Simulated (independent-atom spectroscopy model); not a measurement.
# Ion backscattering of CsTb₂Ag₃Se₅

Material: CsTb₂Ag₃Se₅, density 6.494 g/cm³ (from a DFT-relaxed cell). Simulated ion backscattering from a thin film (Rutherford cross sections with L'Ecuyer screening, mean atomic weights, no energy loss or resonances); ideal resolution, and atoms about as light as the ion give no peak.

Conditions: 2 MeV ⁴He ions, scattering angle 165°.

| energy (keV) | assignment | relative intensity | kinematic factor | cross section (b/sr) |
| --- | --- | --- | --- | --- |
| 1638 | Se | 68.7 | 0.8192 | 1.53 |
| 1728 | Ag | 78.7 | 0.8642 | 2.93 |
| 1777 | Cs | 35.9 | 0.8883 | 4.01 |
| 1811 | Tb | 100.0 | 0.9057 | 5.59 |

Q: How do the shares of the listed intensity compare with the atomic fractions?

A: Tb: 35.3 % of the intensity, 18.2 % of the atoms; Ag: 27.8 % of the intensity, 27.3 % of the atoms; Se: 24.2 % of the intensity, 45.5 % of the atoms; Cs: 12.7 % of the intensity, 9.1 % of the atoms. The Rutherford cross section grows roughly as Z².
